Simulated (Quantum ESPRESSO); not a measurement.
pw.x input (Quantum ESPRESSO 7.5; PBE, PseudoDojo stringent norm-conserving files, scalar-relativistic):

```
&CONTROL
  calculation = 'scf'
  pseudo_dir = './pseudo'
  outdir = './out'
  tprnfor = .true.
  tstress = .true.
/
&SYSTEM
  ibrav = 0
  nat = 8
  ntyp = 3
  ecutwfc = 114.0
  ecutrho = 456.0
  occupations = 'smearing'
  smearing = 'fd'
  degauss = 0.002
  nbnd = 30
/
&ELECTRONS
  conv_thr = 8e-10
/
ATOMIC_SPECIES
N 14.0070 N.upf
Al 26.9815 Al.upf
Ga 69.7230 Ga.upf
CELL_PARAMETERS angstrom
  4.407138005000   0.000000000000   0.000000000000
  0.000000000000   4.407138005000   0.000000000000
  0.000000000000   0.000000000000   4.407138005000
ATOMIC_POSITIONS crystal
N   0.744674012200   0.744674012200   0.255325987800
N   0.744674012200   0.255325987800   0.744674012200
N   0.255325987800   0.255325987800   0.255325987800
N   0.255325987800   0.744674012200   0.744674012200
Al   0.500000000000   0.500000000000   0.000000000000
Al   0.000000000000   0.500000000000   0.500000000000
Al   0.500000000000   0.000000000000   0.500000000000
Ga   0.000000000000   0.000000000000   0.000000000000
K_POINTS automatic
6 6 6 0 0 0
```

End of the output:

```
     total energy              =    -594.22878294 Ry
     estimated scf accuracy    <       0.00001163 Ry
     total energy              =    -594.22878417 Ry
     estimated scf accuracy    <       0.00000059 Ry
     total energy              =    -594.22878439 Ry
     estimated scf accuracy    <       0.00000001 Ry
[...]
     the Fermi energy is    10.7654 ev
!    total energy              =    -594.22878439 Ry
     estimated scf accuracy    <          2.0E-10 Ry
     smearing contrib. (-TS)   =      -0.00000000 Ry
     internal energy E=F+TS    =    -594.22878439 Ry
     The total energy is F=E-TS. E is the sum of the following terms:
     one-electron contribution =    -507.44017787 Ry
     hartree contribution      =     273.35680503 Ry
     xc contribution           =     -83.42898990 Ry
     ewald contribution        =    -276.71642165 Ry
     convergence has been achieved in  11 iterations
     Forces acting on atoms (cartesian axes, Ry/au):
     atom    1 type  1   force =    -0.00234813   -0.00234813    0.00234813
     atom    2 type  1   force =    -0.00234813    0.00234813   -0.00234813
     atom    3 type  1   force =     0.00234813    0.00234813    0.00234813
     atom    4 type  1   force =     0.00234813   -0.00234813   -0.00234813
     atom    5 type  2   force =     0.00000000    0.00000000    0.00000000
     atom    6 type  2   force =     0.00000000    0.00000000    0.00000000
     atom    7 type  2   force =     0.00000000    0.00000000    0.00000000
     atom    8 type  3   force =     0.00000000    0.00000000    0.00000000
     Total force =     0.008134     Total SCF correction =     0.000030
     Computing stress (Cartesian axis) and pressure
          total   stress  (Ry/bohr**3)                   (kbar)     P=       38.17
   0.00025946   0.00000000   0.00000000           38.17        0.00        0.00
   0.00000000   0.00025946   0.00000000            0.00       38.17        0.00
   0.00000000   0.00000000   0.00025946            0.00        0.00       38.17
```
In a gapped system the printed Fermi energy is only some level inside the gap.

Spin-orbit coupling is not included.

Geometry relaxed with PBEsol.
